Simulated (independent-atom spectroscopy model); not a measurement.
## X-ray reflectivity of VO₂ / In₂O₃ / GaAs

Model calculation of the specular X-ray reflectivity by Parratt recursion with Névot-Croce roughness and Henke factors; no beam divergence or background; θ is the grazing angle of incidence, not 2θ. Photon energy 10000 eV; layers from the top.

| layer | density (g/cm³) | thickness (nm) | roughness of its top (nm) |
| --- | --- | --- | --- |
| VO₂ | 4.38 | 5.72 | 0.45 |
| In₂O₃ | 6.53 | 20.9 | 0.8 |
| GaAs | 5.32 | substrate | 0.79 |

(θ (°), log₁₀ R): (0.080, -0.01), (0.110, -0.02), (0.140, -0.02), (0.170, -0.03), (0.200, -0.05), (0.230, -0.07), (0.260, -0.14), (0.290, -0.55), (0.320, -1.74), (0.350, -1.64), (0.380, -3.02), (0.410, -2.32), (0.440, -2.26), (0.470, -2.82), (0.500, -2.55), (0.530, -2.31), (0.560, -2.46), (0.590, -2.78), (0.620, -2.73), (0.650, -2.61), (0.680, -2.75), (0.710, -3.08), (0.740, -3.21), (0.770, -3.12), (0.800, -3.22), (0.830, -3.57), (0.860, -3.87), (0.890, -3.74), (0.920, -3.76), (0.950, -4.07), (0.980, -4.31), (1.010, -4.08), (1.040, -4.01), (1.070, -4.17), (1.100, -4.33), (1.130, -4.21), (1.160, -4.13), (1.190, -4.22), (1.220, -4.40), (1.250, -4.44), (1.280, -4.39), (1.310, -4.44), (1.340, -4.62), (1.370, -4.77), (1.400, -4.77), (1.430, -4.79), (1.460, -4.93), (1.490, -5.10), (1.520, -5.13), (1.550, -5.11)

The reflectivity stays below one half from 0.29° on. Away from its ends the grid shows 9 minima deeper than 0.02 in log₁₀ R, and log₁₀ R is -5.1 at 1.55°.
